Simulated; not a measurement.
## MnSe

The computed numbers are results of PBE, scalar-relativistic (collinear spin) in a plane-wave PAW code at 420 eV, 10×10×5 k-mesh, Gaussian smearing of 0.05 eV. The datasets are the program's generated set soft_2.

```
CELL_PARAMETERS angstrom
0.00000 2.70371 2.70371
2.70371 0.00000 2.70371
5.38837 5.38837 0.01906
ATOMIC_POSITIONS crystal
Mn 0.00000 0.00000 0.00000
Se 0.50000 0.50000 0.25000
Mn 0.00000 0.00000 0.50000
Se 0.50000 0.50000 0.75000
```

The chain of runs began from a cell as deposited in COD, expanded in volume. Of that entry: the entry's cell lengths or inner coordinates differ somewhat from later room-temperature determinations.

Magnetic state: antiferromagnetic, site spin moments Mn 4.16, -4.16 μB.

Cell and atoms are those of this level's equilibrium.

The cell has space group R-3m (read at 0.01 Å). In it the stress is 0.00, 0.00, 0.00, -0.02, -0.02, 0.02 GPa and the largest force component 0.000 eV/Å. Each change below starts from this cell, without further relaxation. Stress is in GPa, positive in compression, in the order xx, yy, zz, yz, xz, xy; energies are counted from the cell above.

Q: What happens when atom 3 (Mn) is moved by 0.20 Å along x?

A: The energy changes by 54.9 meV per cell, and the force on it along the shift is -0.607 eV/Å (−F/u = 3.04 eV/Å²). Stress: 1.58, -0.26, -0.26, 0.00, 0.06, -0.06.
```
atom  Fx (eV/Å)      Fy      Fz
 Mn1      0.139   0.076  -0.076
 Se2      0.048   0.058  -0.058
 Mn3     -0.607  -0.172   0.172
 Se4      0.420   0.038  -0.038
```
In a harmonic crystal the energy would rise by −½F·u = ½ × 3.04 × 0.20² eV = 60.7 meV, close to the run's value; the rest is anharmonic or numerical.

Q: What happens when atom 3 (Mn) is moved by 0.02 Å along z?

A: The energy changes by 0.5 meV per cell, and the force on it along the shift is -0.0490 eV/Å (−F/u = 2.45 eV/Å²). Stress: -0.01, -0.01, 0.01, -0.02, -0.02, 0.02.
```tsv
atom	Fx (eV/Å)	Fy	Fz
Mn1	-0.008	-0.008	0.015
Se2	-0.005	-0.005	0.019
Mn3	0.018	0.018	-0.049
Se4	-0.005	-0.005	0.016
```

Q: What stress follows from an engineering strain of -2 % in zz, atoms carried along?

A: 0.83, 0.83, 2.75, 0.00, 0.00, 0.07 GPa; the energy changes by 12.9 meV per cell. Spin moments: Mn 4.12, -4.12 μB.
The change of the stress over the strain gives a clamped-atom stiffness of about 137 GPa for this component, a secant value that lies under the elastic constant in tension and over it in compression, by several per cent for each per cent of strain.
In a harmonic crystal the energy would rise by V(½Cε² − σ₀ε), with σ₀ the stress of the unstrained cell, = 13.5 meV, close to the run's value; the rest has the sign of the anharmonic part, which a secant stiffness overstates.

Q: What stress follows from an engineering strain of 2 % in xy, atoms carried along?

A: 0.03, 0.03, -0.06, -0.03, -0.03, -0.60 GPa; the energy changes by 2.9 meV per cell.
The change of the stress over the strain gives a clamped-atom stiffness of about 31 GPa for this component.
In a harmonic crystal the energy would rise by V(½Cε² − σ₀ε), with σ₀ the stress of the unstrained cell, = 2.9 meV, which matches.

Q: All atoms and the cell are disturbed at random:
```xyz
4
Lattice="0.0684 2.6518 2.6998 2.8075 0.0045 2.7637 5.4929 5.3096 0.1306" Properties=species:S:1:pos:R:3 pbc="T T T"
Mn   -0.0350    0.1538    0.0025
Se    2.8940    2.6100    2.7932
Mn    2.6753    2.7424   -0.0140
Se    5.5809    5.1144    2.8778
```
Give the energy change, the stress and the forces.

A: 265.9 meV per cell; stress -0.92, 8.10, 0.23, 0.62, -1.31, 0.09 GPa. Spin moments: Mn 4.01, -3.92 μB.
| atom | Fx (eV/Å) | Fy | Fz |
| --- | --- | --- | --- |
| Mn1 | -0.139 | -0.665 | 0.154 |
| Se2 | -0.259 | 0.413 | 0.097 |
| Mn3 | 0.051 | -1.103 | 0.220 |
| Se4 | 0.347 | 1.356 | -0.471 |

Q: All atoms and the cell are disturbed at random:
```xyz
4
Lattice="-0.0127 2.7410 2.7294 2.6738 0.0360 2.6808 5.3449 5.3823 0.0744" Properties=species:S:1:pos:R:3 pbc="T T T"
Mn    0.0378   -0.0097   -0.0723
Se    2.5758    2.7695    2.7420
Mn    2.8173    2.6057    0.0636
Se    5.2475    5.4849    2.7884
```
Give the energy change, the stress and the forces.

A: 111.8 meV per cell; stress 4.39, 0.70, 0.82, -0.89, 0.31, 0.28 GPa. Spin moments: Mn 4.06, -3.99 μB.
```tsv
atom	Fx (eV/Å)	Fy	Fz
Mn1	-0.309	-0.043	0.266
Se2	0.268	-0.068	-0.187
Mn3	-0.634	0.123	0.003
Se4	0.676	-0.011	-0.082
```

The run wasn't fully tested for a lower electronic state. Site moments are of spin, integrated over atomic spheres.

Time and hardware: 7 timed runs behind this (inputs of 4 atoms) took 18 to 58 s of wall time each (median 41 s), on 4 threads of Arm Neoverse V2. Launch command: `dft run input.yaml --threads 4 --pin off --max-ram 7168MiB --backend cpu --events-out ev --progress --plain --runs-dir out`. The hosts were shared, and the program was a development build.
